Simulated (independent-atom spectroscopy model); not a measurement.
Data sheet for Y₂Be₂SiO₇ from an independent-atom model

Density 4.302 g/cm³ (from a DFT-relaxed cell); formula mass 336 g/mol; mass fractions Y 52.9 %, Be 5.4 %, Si 8.4 %, O 33.3 %.

**Photon attenuation.** Calculated by the mixture rule from the Elam, Ravel and Sieber tables (narrow beam).

```
hν (keV)  μ/ρ (cm²/g)  half-value layer (mm)  photo (%)  coherent (%)  incoherent (%)
      10        41.22                 0.0391       96.7           3.0             0.2
   17.48        52.02                 0.0310       98.6           1.2             0.2
    19.5        39.44                 0.0409       98.3           1.4             0.3
    20.5        34.68                 0.0465       98.2           1.5             0.4
      30        12.59                  0.128       96.6           2.3             1.1
   122.1       0.3654                   4.41       57.9           7.6            34.4
     150       0.2542                   6.34       45.2           7.5            47.3
     240       0.1419                   11.4       20.3           5.6            74.2
     300       0.1180                   13.7       12.9           4.4            82.8
     356       0.1050                   15.4        9.0           3.5            87.5
```

**Photoelectron survey.** Simulated survey. Each area is atoms × Dirac-Hartree-Slater cross section × dipole angular factor (unpolarised light) × TPP-2M mean free path, with flat transmission and tabulated elemental binding energies, so there are no chemical shifts. The TPP-2M gap parameter is set to 0, which shortens the paths if the solid is an insulator. Listed are full shells bound by more than 14 eV, with kinetic energy above 150 eV and area above 1 % of the strongest (a doublet is listed only if both partners pass the cuts on binding and kinetic energy, and then whole if its stronger partner passes 1 %); Auger lines and the 2s levels of N, O and F are left out, and shallow levels are bands in real solids.

Conditions: photon energy 1486.7 eV, 54.7° between source and analyser.

Peaks as binding energy (eV) (assignment, relative intensity): 23.1 (Y 4p3/2, 8.1), 24.4 (Y 4p1/2, 4.2), 43.8 (Y 4s, 4.4), 99.2 (Si 2p3/2, 3.5), 99.8 (Si 2p1/2, 1.8), 111.5 (Be 1s, 2.5), 149.7 (Si 2s, 6.1), 155.8 (Y 3d5/2, 44.3), 157.7 (Y 3d3/2, 30.5), 298.8 (Y 3p3/2, 55.1), 310.6 (Y 3p1/2, 28.1), 392.0 (Y 3s, 21.8), 532.0 (O 1s, 100.0).

**Electron mean free paths.** Computed with TPP-2M (inelastic) and free-atom Dirac partial waves (elastic, transport); the effective attenuation length for overlayers is L = λ(1 − 0.738 ω) with albedo ω = λ/(λ + λ_tr). The TPP-2M gap parameter is set to 0, which shortens the paths if the solid is an insulator. Both formulas are extrapolated above 2 keV.

TPP-2M valence count per formula unit: 56; free-electron plasmon energy 24.4 eV.

| energy (eV) | inelastic λ (nm) | elastic (nm) | transport (nm) | albedo | attenuation length (nm) |
| --- | --- | --- | --- | --- | --- |
| 300 | 0.876 | 0.498 | 1.97 | 0.307 | 0.677 |
| 700 | 1.56 | 0.854 | 5.45 | 0.222 | 1.30 |
| 2000 | 3.50 | 1.77 | 23.4 | 0.130 | 3.16 |
| 2370 | 4.01 | 2.00 | 30.2 | 0.117 | 3.66 |
| 3000 | 4.86 | 2.38 | 42.9 | 0.102 | 4.49 |
| 5000 | 7.41 | 3.50 | 94.6 | 0.073 | 7.01 |
| 6350 | 9.05 | 4.22 | 139 | 0.061 | 8.64 |
| 8000 | 11.0 | 5.05 | 201 | 0.052 | 10.6 |

**X-ray fluorescence.** Calculated with the Sherman equation for a thick sample under monochromatic light: primary fluorescence only, ideal detector. Only a fixed set of main lines is modelled (Kα, Kβ; from Sc Lℓ, Lη, Lα, Lβ1-4,6,15, Lγ1-3; from Gd Mα and Mβ, which are rough), and Siegbahn partners within 80 eV are merged at their weighted mean. Lines under 1 keV or 0.3 % are left out.

Conditions: 40 keV photons, incidence 30°, take-off 60° from the surface.

```
energy (keV)  assignment  relative intensity  depth (μm)
      14.933     Y Kα1,2               100.0          85
      16.734     Y Kβ1,3                19.1         100
      17.013       Y Kβ2                 2.7         100
```

The depth is the 1/e sampling depth of each line in this geometry.
